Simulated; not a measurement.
Relaxed hypothetical SnSe (zinc blende):

```
CELL_PARAMETERS angstrom
      0.00000     6.77860     6.77860
      3.38930     0.00000     3.38930
      3.38930     3.38930     0.00000
ATOMIC_POSITIONS crystal
  Se 0.37500 0.75000 0.75000
  Se 0.87500 0.75000 0.75000
  Sn 0.00000 0.00000 0.00000
  Sn 0.50000 0.00000 0.00000
```

A phonon eigenvector at L = (0.5, 0.0, 0.0) is frozen into this cell: atom i moves by Q times the vector below, so Q is the largest atomic displacement, in Å. The cell is held. (q is in reciprocal vectors of the primitive cell; the cell shown is doubled to hold the pattern.)

| atom | x | y | z |
|---|---|---|---|
| Se1 | 0.528 | -0.528 | -0.528 |
| Se2 | -0.528 | 0.528 | 0.528 |
| Sn3 | -0.577 | 0.577 | 0.577 |
| Sn4 | 0.577 | -0.577 | -0.577 |

All values below come from PBE (plane waves to 420 eV, PAW, scalar-relativistic). k mesh 6×12×12 (Γ-centred), Fermi-Dirac smearing 0.05 eV. E stands for the smeared free energy. As the smearing reaches across the gap at some points, energies and forces of such displacements shift with the k mesh and the smearing. SnSe was placed on the zincblende prototype; in this space group it isn't among the measured cells at hand, so it is a hypothetical phase, unless it forms under other conditions; the measured ambient cells at hand have space group No. 62. SnSe was relaxed with its symmetry unable to fall. The zero of ΔE is the undisplaced structure. The last digit holds for this mesh only.

```csv
Q (Å),ΔE (meV/cell)
-0.1000,109.2
-0.0833,75.5
-0.0667,withheld
-0.0500,27.0
-0.0333,12.0
-0.0167,3.0
0.0000,0.0
0.0167,3.0
0.0333,12.0
0.0500,27.0
0.0667,withheld
0.0833,75.5
0.1000,109.2
```

Q: Fit an even polynomial form (powers 2, 4) to the given rows and predict ΔE at Q = 0.0667.

A: Least squares on the 11 given rows: ΔE = (10780)·Q² + (14090)·Q⁴, in meV/cell with Q in Å; root-mean-square residual 0.02 meV/cell. At 0.0667 the fit gives 48.2 meV/cell; the calculation gives 48.2 meV/cell, the same to the digits shown. The quadratic term alone would give 48.0 meV/cell.

(For displaced atoms, the force is minus the slope of the energy, and its curvature is a force constant, which sets phonon frequencies.)
